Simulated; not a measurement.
Cr2O3 (corundum, R-3c) under volume change, r²SCAN (plane waves, PAW), shape and atoms relaxed at each volume.

```
V (Å³/atom)  E − E(relaxed) (meV/atom)     P (GPa)  gap on the k-mesh (eV)
-----------  -------------------------  ----------  ----------------------
8.760                             67.1       26.86                    2.65
9.048                             28.2       16.50                    2.66
9.337                              6.7        7.61                    2.64
9.626                              0.0        0.00                    2.61
9.915                       (withheld)  (withheld)              (withheld)
10.203                            22.8      -11.99                    2.53
10.492                      (withheld)  (withheld)              (withheld)
```

### Question
Fill in the missing entries.

### Answer

- 9.915, E − E(relaxed) (meV/atom): 6.0
- 9.915, P (GPa): -6.48
- 9.915, gap on the k-mesh (eV): 2.57
- 10.492, E − E(relaxed) (meV/atom): 48.7
- 10.492, P (GPa): -16.64
- 10.492, gap on the k-mesh (eV): 2.49

### Question
What does a third-order Birch–Murnaghan fit give for V₀, B₀ and B′?

### Answer
V₀ = 9.63 Å³/atom, B₀ = 233 GPa, B′ = 4.3.

The cell was relaxed with r²SCAN under the symmetry of its start, as lowered by the spin order. The final state is antiferromagnetic, chosen from 5 collinear starts compared on coarse meshes (ties went to the first, and starts can fall back to one state), not a proven ground state. Textbook magnetic order: antiferromagnetic. Other orbital occupations within this spin state were not tried. No Hubbard U is applied.

Potentials: the later of the program's two PAW sets.
